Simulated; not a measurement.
**Which starts lead to the lowest LiZr4N3 cell?**

Level of theory: DFT PBE, scalar-relativistic, plane waves, PAW. Each cell gets a short relaxation within its symmetry: 420 eV, a coarse mesh through Γ, smearing of 0.15 eV, at most 16 steps to 0.08 eV/Å and 0.8 GPa. No spin polarisation. Energies are free energies per atom, good to about 0.1 eV/atom between metallic cells, end volumes are rough, and groups of ends are read at 0.1 Å.

The candidates are structure types from databases with the species swapped, cells proposed by chemical analogy and random cells on Wyckoff sites, with guessed sizes.

```
 #                       made from                                   sites  V start (Å³/atom)
 1            LiMg3O4 cell (Pm-3m)                  Li 1a; Zr 3d, 1b; N 3c               11.1
 2  proposed by analogy (P6_3/mmc)              Li 2c; Zr 4f, 4f; N 4e, 2a               14.2
 3            Pt4SeS3 cell (P-4m2)              Li 1a; Zr 2g, 2g; N 1d, 2e               13.3
 4           random sites (P4/mmm)                  Li 1a; Zr 4l; N 1d, 2e               16.3
 5  proposed by analogy (P6_3/mmc)              Li 2c; Zr 4e, 4f; N 4f, 2a               14.2
 6             random sites (Fmm2)                 Li 4a; Zr 16e; N 8c, 4a               16.9
 7            Cu3SbS4 cell (I-42m)                  Li 2a; Zr 8i; N 4d, 2b               13.0
 8          Al4Ni3Pt cell (P4/mmm)              Li 1c; Zr 2g, 2g; N 2h, 1d               12.8
 9            random sites (P-6m2)              Li 1e; Zr 3k, 1a; N 2g, 1d               13.1
10             random sites (Immm)                  Li 2a; Zr 8k; N 4e, 2d               14.8
11             random sites (F222)              Li 4b; Zr 8i, 8h; N 8f, 4d               14.6
12           CrFe3Sb4 cell (P-3m1)              Li 1a; Zr 2d, 2d; N 1b, 2c               11.9
13           random sites (P6/mmm)              Li 1b; Zr 2d, 2e; N 2c, 1a               16.1
14           random sites (P4/mmm)                  Li 1c; Zr 4k; N 1b, 2e               13.4
15            random sites (Pm-3m)                  Li 1b; Zr 3d, 1a; N 3c               14.0
16           random sites (P6/mmm)                  Li 1b; Zr 2d, 2e; N 3g               14.3
17    proposed by analogy (P4/mmm)          Li 1a; Zr 2g, 1d, 1c; N 1b, 2h               13.1
18            random sites (P-3m1)                  Li 1a; Zr 2d, 2d; N 3e               13.7
19            random sites (F-43m)             Li 4b; Zr 16e; N 4d, 4a, 4c               15.7
20           EuCu4P3 cell (P4/mmm)                  Li 1b; Zr 4i; N 1a, 2h               11.6
21            random sites (Pm-3m)                  Li 1b; Zr 3c, 1a; N 3d               14.4
22             random sites (Cmmm)                  Li 2b; Zr 8n; N 4i, 2c               15.6
23           TaCu3Te4 cell (P-43m)                      Li 1a; Zr 4e; N 3d               15.0
24            random sites (P-3m1)                  Li 1b; Zr 2d, 2c; N 3f               15.3
25           random sites (I4/mmm)                  Li 2a; Zr 8h; N 4c, 2b               14.4
26             random sites (C2/m)              Li 2d; Zr 4i, 4g; N 4e, 2c               14.1
27             random sites (R-3m)                  Li 3b; Zr 9d, 3a; N 9e               13.2
28           Mn4Sb3As cell (P-6m2)              Li 1a; Zr 2h, 2h; N 1b, 2i               13.7
29      proposed by analogy (R-3m)              Li 3a; Zr 6c, 6c; N 6c, 3b               13.1
30            random sites (Im-3m)                      Li 2a; Zr 8c; N 6b               14.5
31            random sites (P-43m)                      Li 1b; Zr 4e; N 3c               16.0
32              In4SbTe3 cell (P1)  Li 1a; Zr 1a, 1a, 1a, 1a; N 1a, 1a, 1a               14.2
33            random sites (Pm-3m)                  Li 1a; Zr 3c, 1b; N 3d               13.9
34           random sites (P6/mmm)                      Li 1b; Zr 4h; N 3g               15.7
35     proposed by analogy (Pm-3m)                  Li 1b; Zr 1a, 3c; N 3d               13.1
36           random sites (P6/mmm)                  Li 1b; Zr 2d, 2e; N 3f               16.8
37            Y4SiS3 cell (I4/mmm)              Li 2a; Zr 4e, 4c; N 2b, 4d               13.4
```

Question: What does the screen give?

Answer: The lowest end has space group R-3m (No. 166) and 14.8 Å³/atom; only candidate 29 reaches it. The lowest start before relaxing, candidate 5, ends close behind. 3 other ends lie within 0.1 eV/atom of it, so the top isn't resolved yet.

| # | E start (eV/atom) | E end (eV/atom) | end group | V end (Å³/atom) | finished | same end as |
| --- | --- | --- | --- | --- | --- | --- |
| 29 | 0.37 | 0.00 | R-3m | 14.8 | yes | - |
| 5 | 0.04 | 0.01 | P6_3/mmc | 15.0 | yes | - |
| 12 | 0.79 | 0.05 | P-3m1 | 14.8 | yes | - |
| 2 | 0.11 | 0.06 | P6_3/mmc | 15.0 | yes | - |
| 37 | 0.36 | 0.26 | I4/mmm | 13.2 | yes | - |
| 32 | 0.41 | 0.27 | I4/mmm | 13.2 | yes | 37 |
| 26 | 4.49 | 0.32 | C2/m | 13.3 | stopped early | - |
| 17 | 0.38 | 0.33 | P4/mmm | 13.3 | yes | - |
| 1 | 0.54 | 0.33 | Pm-3m | 13.0 | yes | - |
| 35 | 0.33 | 0.33 | Pm-3m | 13.0 | yes | 1 |
| 21 | 0.41 | 0.33 | Pm-3m | 13.0 | yes | 1 |
| 28 | 1.19 | 0.35 | P-6m2 | 15.1 | yes | - |
| 3 | 1.06 | 0.45 | P-4m2 | 19.5 | yes | - |
| 7 | 1.08 | 0.45 | I-42m | 17.2 | yes | - |
| 34 | 0.95 | 0.60 | P6/mmm | 19.9 | yes | - |
| 14 | 8.42 | 0.62 | P4/mmm | 17.1 | yes | - |
| 8 | 0.89 | 0.70 | P4/mmm | 14.1 | yes | - |
| 20 | 1.79 | 0.74 | P4/mmm | 17.9 | yes | - |
| 23 | 0.87 | 0.75 | P-43m | 15.3 | yes | - |
| 31 | 0.77 | 0.75 | P-43m | 15.3 | yes | 23 |
| 6 | 2.64 | 0.84 | Fmm2 | 16.0 | stopped early | - |
| 10 | 1.32 | 0.84 | Immm | 15.1 | yes | - |
| 25 | 1.65 | 1.05 | I4/mmm | 17.1 | yes | - |
| 11 | 2.78 | 1.06 | F222 | 15.0 | yes | - |
| 30 | 1.22 | 1.11 | Im-3m | 12.6 | yes | - |
| 22 | 7.01 | 1.26 | Cmmm | 18.9 | yes | - |
| 9 | 8.28 | 1.40 | P-6m2 | 29.4 | yes | - |
| 15 | 1.58 | 1.58 | Pm-3m | 14.1 | yes | - |
| 33 | 1.58 | 1.58 | Pm-3m | 14.2 | yes | 15 |
| 27 | 2.81 | 1.58 | Pm-3m | 14.1 | yes | 15 |
| 18 | 3.40 | 1.85 | P-3m1 | 17.7 | yes | - |
| 4 | 4.64 | 1.98 | P4/mmm | 23.5 | yes | - |
| 19 | 4.01 | 1.98 | F-43m | 25.8 | yes | - |
| 24 | 2.81 | 2.01 | P-3m1 | 30.5 | yes | - |
| 16 | 11.36 | 2.11 | P6/mmm | 40.1 | yes | - |
| 36 | 2.57 | 2.40 | P6/mmm | 15.8 | yes | - |
| 13 | 3.71 | 2.84 | P6/mmm | 18.7 | yes | - |

Energies count from the lowest end; groups are read at 0.1 Å. Cells stopped early, at the step cap or the time limit, are upper bounds. Ends are matched loosely, so a merged end can be a slightly distorted copy, and ends listed apart can be strained forms of one structure.

The runs shown took about 12 CPU minutes on Intel(R) Xeon(R) 6975P-C (Granite Rapids), a shared host. Some candidate types were left out of the draw beforehand, so a known form may be missing.
